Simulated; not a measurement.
Competing defect configurations in α-quartz SiO2, charge 0

Calculated with an electronic-structure code (density functional theory, PAW, plane waves); no spin–orbit coupling unless a column names it. Supercell Si23NbO47, charge 0, a = 9.902 Å, b = 9.902 Å, c = 10.886 Å, α = 90.00°, β = 90.00°, γ = 120.00°, the single k point (¼, ¼, ¼) without its symmetry partners. All starts hold the same atoms, so total energies compare directly. Each was relaxed with PBEsol in a fixed cell; other functionals are single points on PBEsol atoms.

Starts (places in fractions of the cell):
- start 1: Nb started on a Si site and an O vacancy, 3.55 Å apart on the ideal sites at (0.265, 0.265, 0.500; 0.367, 0.073, 0.274)
- start 2: Nb started on a Si site and an O vacancy, 6.68 Å apart on the ideal sites at (0.265, 0.265, 0.500; 0.427, 0.794, 0.940)
- start 3: Nb started on a Si site and an O vacancy, 1.62 Å apart on the ideal sites at (0.265, 0.265, 0.500; 0.206, 0.133, 0.607)
- start 4: Nb started on a Si site and an O vacancy, 3.56 Å apart on the ideal sites at (0.265, 0.265, 0.500; 0.927, 0.294, 0.440)

Problem. Which start is likely to end lowest, and by about how much?

Solution. PBEsol: start 3, by 0.37 eV over the next; r²SCAN: start 3, by 0.48 eV over the next.

```csv
start,PBEsol energy above the lowest (eV),r²SCAN energy above the lowest (eV),"moment (μB; PBEsol, r²SCAN)",nearest atoms at the end (Å)
start 1,0.61,0.73,1.0; 1.0,"O 1.87, O 1.89, O 1.90, O 1.90"
start 2,0.49,0.58,1.0; 1.0,"O 1.89, O 1.89, O 1.91, O 1.91"
start 3,0.00,0.00,1.0; 1.0,"O 1.84, O 1.87, O 1.92, Si 2.63"
start 4,0.37,0.48,1.0; 1.0,"O 1.88, O 1.89, O 1.90, O 1.90"
```

The functionals agree on the lowest. By r²SCAN the Boltzmann weight of the second against the lowest is about 0.004 at 1000 K, before site counts and vibrations. By r²SCAN, against the pair started farthest apart (start 2), the nearest (start 3) lies 0.58 eV lower; the far pair isn't yet free of its partner and images.

Nearest atoms count from the first placed atom, else from the first vacant site. Each end is a point of small forces, not tested as a minimum, and a lower structure may exist that no start reached.

Wall times with 71 atoms in the input: r2SCAN single point (4 runs), 25 to 26 s each; PBEsol relaxation (4 runs), 36 s to 2.3 min each. They ran on one NVIDIA H100 GPU, with 2 threads of AMD EPYC 7R13. Launch command: `dft run in.yaml --threads 2 --pin off --max-ram 30400MiB --runs-dir r --events-out ev --progress --plain --backend cuda --devices 0, --max-vram 18GiB`. The times give a sense of scale, and aren't a controlled comparison. The hosts were shared, and the program was a development build.
